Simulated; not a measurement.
According to the unnamed program at the PBE level (PAW), GaAsO₄ in the trigonal phase (P3_121; Ga on 3a, As on 3b, O on 6c, O on 6c) relaxes to a = 5.114 Å, c = 11.633 Å. Ga has 4 nearest neighbours from 1.85 Å (tetrahedral); As has 4 nearest neighbours from 1.71 Å (tetrahedral); O on 6c has 2 nearest neighbours from 1.71 Å (bent); O on 6c has 2 nearest neighbours from 1.71 Å (bent). Its formation energy from the elements is -1.45 eV/atom, with no fitted shifts.

The Kohn–Sham gap is 3.18 eV (indirect). The valence maximum lies at K and the conduction minimum at Γ.

The first step of the workflow began from a Materials Project structure, measured or hypothetical; the Crystallography Open Database files this formula in space group No. 152, but the cells were not matched. Whether it is the stable phase at ambient conditions was not checked. The PBE relaxation kept the symmetry of its start; whether a distortion lowers the energy is not shown. The references are the lowest solids computed at this level, not always the standard phases (solids in place of the gases). Scalar-relativistic: spin–orbit coupling is off unless named, which matters more the heavier the elements.

Potentials: the later of the program's two PAW sets.
